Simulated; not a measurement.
SrNbNO2 in space group P4/mmm (No. 123; Sr on 1a, Nb on 1d, N on 1c, O on 2e), DFT-PBEsol with PAW potentials, all energies at zero smearing, with the estimated change up to a 700 eV cutoff added, with one set of potentials and settings (totals compare only within such a set). Cell of 5 atoms (1 Sr, 1 Nb, 1 N, 2 O): -9494.269 eV.

```tsv
element	reference phase	E (eV/atom)
Sr	Fm-3m, 1 atoms in the cell	-3492.2134
Nb	Im-3m, 1 atoms in the cell	-4495.4542
N	P2_13, 8 atoms in the cell	-378.4882
O	C2/m, 4 atoms in the cell, spin-polarised	-558.3554
```

Formation energy per atom, worked out: (-9494.269 − 1×(-3492.2134) − 1×(-4495.4542) − 1×(-378.4882) − 2×(-558.3554))/5 = -2.280 eV/atom (-220 kJ per mol of atoms), at 0 K, without zero-point energy or fitted corrections.

The workflow started from a Materials Project entry (that database holds measured and hypothetical structures alike); the Crystallography Open Database copy checked does not list it. With N and O taken as one species the cell has the higher symmetry Pm-3m, so it may be an ordered model of a mixed-site phase. Whether it is the stable phase at ambient conditions was not checked. Symmetry was held in the PBEsol relaxation. At this level the phase is dynamically unstable (imaginary phonons). The run is not spin-polarised. The references are the lowest solids computed at this level, not always the standard phases (solids in place of the gases).

Potentials: the later of the program's two PAW sets.
